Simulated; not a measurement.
Q: Each is relaxed and computed with PBEsol (plane waves, PAW). Which is the only one with a gap?
A. MgB2, P6/mmm (Mg on 1a, B on 2d)
B. MgNi3C, anti-perovskite
C. MgO, wurtzite
D. Mg2Si, P4/nmm (Mg on 2a, Mg on 2c, Si on 2c)

A: C, MgO, wurtzite. MgO: gap 3.36 eV (direct); MgB2: metal; Mg2Si: metal; MgNi3C: metal. Not the usual ambient phase: MgO, wurtzite; Mg2Si, P4/nmm (Mg on 2a, Mg on 2c, Si on 2c). Standing as an ambient phase not checked: MgNi3C, anti-perovskite. Began spin-polarised and lost the moments: MgNi3C, anti-perovskite. All cells were relaxed under the symmetry of their starts (and spin orders); stability against distortions was not tested throughout.

Potentials: the later of the program's two PAW sets.
